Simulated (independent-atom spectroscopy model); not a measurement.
Calculated for a thin film: kinematic factor at the mean atomic weight, Rutherford cross section in the laboratory frame with L'Ecuyer screening, area = atoms × cross section. Energy loss, isotope splitting and nuclear resonances are left out, resolution is ideal, and atoms about as light as the ion give no peak. Conditions: 2 MeV ⁴He ions, scattering angle 165°.

Q: Which composition gives this spectrum?

```csv
energy (keV),relative intensity
1610,16.9
1786,53.7
1845,100.0
```

In this model the signal per atom, relative to the largest, is 0.169 for the peak at 1610, 0.537 for the peak at 1786, 1.00 for the peak at 1845.

A. La₂Ge₂Pt
B. LaGe₂Pt₂
C. LaGe₁₂Pt₄
D. LaGePt

A: D. Assignments: 1610 Ge, 1786 La, 1845 Pt. Intensity over signal per atom gives Ge 16.9/0.169 ≈ 100, La 53.7/0.537 ≈ 100, Pt 100.0/1.00 ≈ 100, in the ratio 1 : 1 : 1.
